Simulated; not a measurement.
RbAu:
```yaml
crystal:
  lattice:
    - [4.19395, 0.00000, 0.00000]
    - [0.00000, 4.19395, 0.00000]
    - [0.00000, 0.00000, 4.19395]
  atoms:
    - { symbol: Rb, position: [0.50000, 0.50000, 0.50000] }
    - { symbol: Au, position: [0.00000, 0.00000, 0.00000] }
```

Relaxed with PBE. Special points in fractions of this cell's reciprocal vectors: Γ (0.000, 0.000, 0.000); X (0.000, 0.500, 0.000); M (0.500, 0.500, 0.000); R (0.500, 0.500, 0.500).

### Question
List the band energies nearest the valence-band maximum at these points for DFT-PBE with PAW potentials.

### Answer
In eV from the valence-band maximum; about four levels below and three above (degenerate sets whole), none deeper than 8.9 eV; points with the same levels are listed once.

```
k                               below                     above
-  ----------------------------------  ------------------------
Γ       -2.79 -2.79 -2.36 -2.36 -2.36  4.72 4.72 6.17 6.17 6.17
X             -2.42 -2.42 -2.33 -1.50       0.40 4.75 4.92 4.92
M             -2.51 -2.51 -2.14 -1.20            2.60 2.60 4.57
R  -2.53 -2.53 -2.53 -2.13 -2.13 0.00            1.84 1.84 1.84
```

Space group Pm-3m (CsCl type). The workflow started from a Materials Project entry (that database holds measured and hypothetical structures alike); the Crystallography Open Database files this formula in space group No. 221, but the cells were not matched. Its standing as an ambient phase is unchecked. Symmetry was held in the PBE relaxation; whether a distortion lowers the energy is not shown. Spin–orbit coupling is left out wherever it is not named.

Potentials: the later of the program's two PAW sets.
